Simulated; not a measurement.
LiNbO₃ in space group R-3c (No. 167; Li on 6a, Nb on 6b, O on 18e) under volume change, PBEsol (plane waves, PAW), shape and atoms relaxed at each volume.

```json
[
 {"V (Å³/atom)": "9.629", "E − E(relaxed) (meV/atom)": "48.9", "P (GPa)": "18.05", "gap on the k-mesh (eV)": "2.75"},
 {"V (Å³/atom)": "9.946", "E − E(relaxed) (meV/atom)": "?", "P (GPa)": "?", "gap on the k-mesh (eV)": "?"},
 {"V (Å³/atom)": "10.264", "E − E(relaxed) (meV/atom)": "4.8", "P (GPa)": "5.00", "gap on the k-mesh (eV)": "2.66"},
 {"V (Å³/atom)": "10.581", "E − E(relaxed) (meV/atom)": "0.0", "P (GPa)": "0.00", "gap on the k-mesh (eV)": "2.56"},
 {"V (Å³/atom)": "10.898", "E − E(relaxed) (meV/atom)": "4.3", "P (GPa)": "-4.19", "gap on the k-mesh (eV)": "2.46"},
 {"V (Å³/atom)": "11.216", "E − E(relaxed) (meV/atom)": "16.0", "P (GPa)": "-7.64", "gap on the k-mesh (eV)": "2.36"},
 {"V (Å³/atom)": "11.533", "E − E(relaxed) (meV/atom)": "?", "P (GPa)": "?", "gap on the k-mesh (eV)": "?"}
]
```

### Question
What belongs in the gaps?

### Answer

- 11.533, E − E(relaxed) (meV/atom): 34.0
- 11.533, P (GPa): -10.42
- 11.533, gap on the k-mesh (eV): 2.27
- 9.946, E − E(relaxed) (meV/atom): 20.4
- 9.946, P (GPa): 10.97
- 9.946, gap on the k-mesh (eV): 2.71

### Question
What does a third-order Birch–Murnaghan fit give for V₀, B₀ and B′?

### Answer
V₀ = 10.58 Å³/atom, B₀ = 151 GPa, B′ = 5.0.

### Question
How does the gap respond to pressure, averaged over the whole volume range?

### Answer
A straight line through all seven volumes has dE_g/d ln V ≈ -2.8 eV. With B₀ taken as the bulk modulus throughout, dE_g/dP ≈ −(dE_g/d ln V)/B₀ ≈ 19 meV/GPa (for the gap sampled on this mesh). The slope is not constant: it is steeper near equilibrium and flatter under strong compression.

The first step of the workflow began from a Materials Project structure, measured or hypothetical; the Crystallography Open Database files this formula in space group No. 167, but the cells were not matched. It is not the phase usual at ambient conditions (space group No. 161). The PBEsol relaxation kept the symmetry of its start; its stability against distortions is not shown here. The run is not spin-polarised. Spin–orbit coupling is left out wherever it is not named.

Potentials: the later of the program's two PAW sets.
